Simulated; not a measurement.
Here is the system:

hypothetical Au (diamond)

```cif
data_Au8
_chemical_formula_sum 'Au8'
_space_group_name_H-M_alt 'Fd-3m :1'
_space_group_IT_number 227
_space_group_name_Hall 'F 4d 2 3 -1d'
_cell_length_a 6.02503
_cell_length_b 6.02503
_cell_length_c 6.02503
_cell_angle_alpha 90.000
_cell_angle_beta 90.000
_cell_angle_gamma 90.000
loop_
_atom_site_label
_atom_site_type_symbol
_atom_site_symmetry_multiplicity
_atom_site_Wyckoff_symbol
_atom_site_fract_x
_atom_site_fract_y
_atom_site_fract_z
_atom_site_occupancy
Au1 Au 8 a 0.00000 0.00000 0.00000 1
```
(The calculation used a cell of 2 atoms; values per cell refer to that cell.)

This relaxed cell (volume V₀) is scaled evenly in all directions, its shape held. Symmetry pins the atoms to their sites.

All values below come from PBEsol (plane waves to 420 eV, PAW, scalar-relativistic). k mesh 13×13×13 (Γ-centred), Fermi-Dirac smearing 0.05 eV. Energies are smeared free energies. Compression counts positive. Au was placed on the diamond prototype; in this space group it isn't among the measured cells at hand, so it is a hypothetical phase, unless it forms under other conditions; the measured ambient cells at hand have space group No. 225. Au was relaxed with its symmetry unable to fall. Spin-orbit coupling is left out, though Au is heavy. The zero of ΔE is the relaxed starting cell.

The scan covers V/V₀ from 0.840 to 1.160 in 11 points.

**Question.** What is the fitted pressure derivative B₀′?

**Answer.** 5.7.

**Question.** What bulk modulus B₀ follows from a third-order Birch-Murnaghan fit?

**Answer.** 68.7 GPa.

(Under strain, the slope of the energy per volume gives the stress and its curvature an elastic modulus.)
